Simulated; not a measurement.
Hypothetical carbon clathrate (empty type-II framework, not diamond) in space group Fd-3m (No. 227; C on 8b, C on 32e, C on 96g) under volume change, plane-wave PAW PBE, atoms relaxed in a fixed cubic cell at each volume.

| V (Å³/atom) | E − E(relaxed) (meV/atom) | P (GPa) | gap on the k-mesh (eV) |
|---|---|---|---|
| 5.994 | 71.7 | 41.71 | 3.67 |
| 6.192 | (withheld) | (withheld) | (withheld) |
| 6.390 | 7.2 | 11.99 | 3.75 |
| 6.587 | 0.0 | 0.01 | 3.78 |
| 6.785 | (withheld) | (withheld) | (withheld) |
| 6.982 | 25.0 | -19.43 | 3.82 |
| 7.180 | 54.0 | -27.26 | 3.84 |

### Question
What belongs in the gaps?

### Answer

- 6.192, E − E(relaxed) (meV/atom): 30.3
- 6.192, P (GPa): 25.80
- 6.192, gap on the k-mesh (eV): 3.71
- 6.785, E − E(relaxed) (meV/atom): 6.5
- 6.785, P (GPa): -10.40
- 6.785, gap on the k-mesh (eV): 3.80

### Question
What does a third-order Birch–Murnaghan fit give for V₀, B₀ and B′?

### Answer
V₀ = 6.59 Å³/atom, B₀ = 371 GPa, B′ = 3.7.

### Question
How does the gap respond to pressure near equilibrium?

### Answer
dE_g/d ln V ≈ 0.9 eV, so dE_g/dP = −(dE_g/d ln V)/B₀ ≈ -2.5 meV/GPa (for the gap sampled on this mesh).

The start of the workflow was typed in or built on a structure type. Its sites differ from those of the usual phase in this space group: another stacking or structure type. The PBE relaxation kept the symmetry of its start; its stability against distortions is not shown here.

Potentials: the later of the program's two PAW sets.
